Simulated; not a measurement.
SiGe3:
```
SiGe3
1.0
    3.96655     0.00000     0.00000
    0.00000     3.96655     0.00000
    0.00000     0.00000     5.59420
Si Ge
1 3
Direct
  0.00000   0.00000   0.00000
  0.50000   0.00000   0.24409
  0.50000   0.50000   0.50000
  0.00000   0.50000   0.75591
```

Relaxed with PBEsol. Special points in fractions of this cell's reciprocal vectors: Γ (0.000, 0.000, 0.000); X (0.000, 0.500, 0.000); M (0.500, 0.500, 0.000); Z (0.000, 0.000, 0.500); R (0.000, 0.500, 0.500); A (0.500, 0.500, 0.500).

Q: List the band energies nearest the valence-band maximum at these points for PBEsol with spin–orbit coupling in a plane-wave PAW code.

A: In eV from the valence-band maximum; about four levels below and three above (degenerate sets whole), none deeper than 8.9 eV; points with the same levels are listed once.

```
k                    below                above
-  -----------------------  -------------------
Γ    -0.03 -0.03 0.00 0.00  0.52 0.52 0.53 0.53
X  -1.72 -1.72 -1.42 -1.42  1.80 1.80 2.12 2.12
M  -3.08 -3.08 -3.04 -3.04  0.33 0.33 0.51 0.51
Z  -1.98 -1.98 -1.95 -1.95  0.66 0.66 1.06 1.06
R  -1.40 -1.40 -1.24 -1.24  0.14 0.14 0.60 0.60
A  -3.97 -3.97 -3.96 -3.96  4.13 4.13 4.19 4.19
```

Space group P-4m2. The start of the workflow was typed in or built on a structure type; neither database checked (COD, Materials Project) lists it. Its standing as an ambient phase is unchecked. The PBEsol relaxation kept the symmetry of its start; of distortions, only those at the zone centre were tested.

Potentials: the earlier of the program's two PAW sets. The files were generated under PBE; for other functionals the program regenerates the frozen cores, and for LDA and PBEsol the local potential too.
